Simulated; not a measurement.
The relaxed structure here is a generated cell of ZrRu: the first start was made by placing the elements on the sites of a structure type, and the end was not matched to a known phase here, so it may be hypothetical.

One stationary structure of ZrRu. The numbers are results of PBE (plane waves to 420 eV, PAW, scalar-relativistic), not measurements.

```xyz
8
Lattice="3.0137 0.0000 0.0000 -1.5068 2.6099 0.0000 0.0000 0.0000 18.6600" Properties=species:S:1:pos:R:3 pbc="T T T"
Ru     0.0000     0.0000     0.4980
Ru     0.0000     0.0000     9.8280
Ru     0.0000     1.7399     5.1616
Ru     1.5068     0.8700    14.4916
Zr     0.0000     0.0000     2.9967
Zr     0.0000     0.0000    12.3267
Zr     0.0000     1.7399     7.6595
Zr     1.5068     0.8700    16.9895
```

Determine the symmetry and give the standard cell with its independent sites.

Space group P6₃mc (No. 186); a = b = 3.014 Å, c = 18.660 Å, α = β = 90.00°, γ = 120.00°

```json
[
 {"atom": "Ru", "site": "2a", "symmetry": "3m.", "x": "0.0000", "y": "0.0000", "z": "0.0267"},
 {"atom": "Ru", "site": "2b", "symmetry": "3m.", "x": "0.3333", "y": "0.6667", "z": "0.2766"},
 {"atom": "Zr", "site": "2a", "symmetry": "3m.", "x": "0.0000", "y": "0.0000", "z": "0.1606"},
 {"atom": "Zr", "site": "2b", "symmetry": "3m.", "x": "0.3333", "y": "0.6667", "z": "0.4105"}
]
```

Give the shortest distances between elements (the closest pairs, up to four, under 3.6 Å).

Ru–Zr 2.50 Å; Ru–Ru 3.01 Å; Zr–Zr 3.01 Å.

The volume per atom is 18.35 Å³ and the density is 8.70 g/cm³. The band gap is zero (metallic) and the density of states at the Fermi level comes out as about 0.97 states/eV/atom (0.05 eV Fermi–Dirac broadening, 18×18×3 k-mesh).

No spin polarisation in the result.

The run could not lose the symmetry of its start, so the end can be a saddle point.
